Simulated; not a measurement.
A starting guess for WS$_{2}$:

```
CELL_PARAMETERS angstrom
      6.31260     0.00000     0.00000
      0.00000     6.05300     0.00000
      0.00000     0.00000     6.08670
ATOMIC_POSITIONS crystal
  W  0.03301 0.26748 0.24144
  W  0.96699 0.73252 0.74144
  W  0.46699 0.26748 0.74144
  W  0.53301 0.73252 0.24144
  S  0.36787 0.07135 0.37927
  S  0.63213 0.92865 0.87927
  S  0.13213 0.07135 0.87927
  S  0.86787 0.92865 0.37927
  S  0.73395 0.46012 0.49229
  S  0.26605 0.53988 0.99229
  S  0.76605 0.46012 0.99229
  S  0.23395 0.53988 0.49229
```

Spin-polarised; directions of the starting spins, atom by atom: ↑ ↑ ↑ ↑ 0 0 0 0 0 0 0 0.

**Question.** What pressure and largest force component does PBE in a plane-wave PAW code find here?

**Answer.** -14.6 GPa and 0.97 eV/Å.

**Question.** Cell and atoms are relaxed under the start's symmetry. What changes?

**Answer.** The volume shrinks by 12.0 % and the energy changes by -167 meV/atom; space group Pca2_1. Structure at the end of this first relaxation, on a coarse k-mesh:
```
CELL_PARAMETERS angstrom
      5.94357     0.00000     0.00000
      0.00000     5.89785     0.00000
      0.00000     0.00000     5.83897
ATOMIC_POSITIONS crystal
  W  0.06424 0.26584 0.24009
  W  0.93576 0.73416 0.74009
  W  0.43576 0.26584 0.74009
  W  0.56424 0.73416 0.24009
  S  0.38629 0.07613 0.38269
  S  0.61371 0.92387 0.88269
  S  0.11371 0.07613 0.88269
  S  0.88629 0.92387 0.38269
  S  0.76861 0.44403 0.49021
  S  0.23139 0.55597 0.99021
  S  0.73139 0.44403 0.99021
  S  0.26861 0.55597 0.49021
```

The start of the workflow was typed in or built on a structure type; neither database checked (COD, Materials Project) lists it. It is not the phase usual at ambient conditions (space group No. 194). The cell was relaxed with PBE under the symmetry of its start; whether a distortion lowers the energy is not shown. The workflow began spin-polarised and lost its moments. Scalar-relativistic: spin–orbit coupling is off unless named, which matters more the heavier the elements.

Potentials: the earlier of the program's two PAW sets.
